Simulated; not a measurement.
GePt: Quadrupolar parameters

The cell is a computed structure from the Materials Project (it need not be an observed phase).

```cif
data_structure
_symmetry_space_group_name_H-M 'P 1'
_symmetry_Int_Tables_number 1
_cell_length_a 5.7560
_cell_length_b 3.7300
_cell_length_c 6.1116
_cell_angle_alpha 90.000
_cell_angle_beta 90.000
_cell_angle_gamma 90.000
_cell_volume 131.22
loop_
_atom_site_label
_atom_site_type_symbol
_atom_site_fract_x
_atom_site_fract_y
_atom_site_fract_z
_atom_site_occupancy
Ge1 Ge 0.81393 0.75000 0.58801 1
Ge2 Ge 0.18607 0.25000 0.41199 1
Ge3 Ge 0.31393 0.75000 0.91199 1
Ge4 Ge 0.68607 0.25000 0.08801 1
Pt5 Pt 0.00185 0.75000 0.19271 1
Pt6 Pt 0.99815 0.25000 0.80729 1
Pt7 Pt 0.50185 0.75000 0.30729 1
Pt8 Pt 0.49815 0.25000 0.69271 1
```

Sites (sets of like atoms) are named by element and the number of their first atom in this list.

All values are calculated (DFT, PBE, plane waves and PAW, scalar-relativistic, 420 eV cutoff, Γ-centred 5×8×5 k-points, Fermi–Dirac smearing 0.05 eV), not measured.

C_Q = eQV_zz/h, which is 24.18 MHz for Q = 1 b and V_zz = 10²¹ V/m²; η = (V_xx − V_yy)/V_zz.

⁷³Ge: I = 9/2, Q = -196.0 mb. Nuclear quadrupole moments: year-2017 set (Pyykkö).

| site | atoms (order as listed) | first shell | V_xx, V_yy, V_zz (10²¹ V/m²) | η | C_Q (MHz) |
| --- | --- | --- | --- | --- | --- |
| Ge | 1, 2, 3, 4 | 6 Pt at 2.48–2.68 Å, 2 Ge at 3.04 Å | -0.10, -6.95, 7.06 | 0.97 | -33.4 |
| Pt | 5, 6, 7, 8 | 6 Ge at 2.48–2.68 Å, 4 Pt at 2.96–3.00 Å | -1.94, -2.25, 4.18 | 0.07 | – |

Pt has no stable isotope with a ground-state quadrupole moment in the table, so no C_Q is given.

At this cell the principal stresses reach 5 GPa in size with PBE, which can matter for small gradients. The run finds no gap above 0.1 eV (a metal, or nearly one), so the gradients can move by 10 % or more with the k-mesh. Spin–orbit coupling is left out, which by the program's warning shifts gradients at and beside heavy atoms such as Pt by some per cent, and by up to a factor of two. Where η is near 1 the sign of V_zz means little.

The run behind this (8 atoms in its input) took 67 s on one thread of Intel Xeon at 2.5 GHz (Skylake/Cascade Lake), with a peak memory of 0.65 GiB. Command: `dft run input.yaml --threads 1 --pin off --max-ram 3072MiB --backend cpu --events-out ev --progress --plain --runs-dir out`. The host was shared, so the time is rough. The program was a development build.
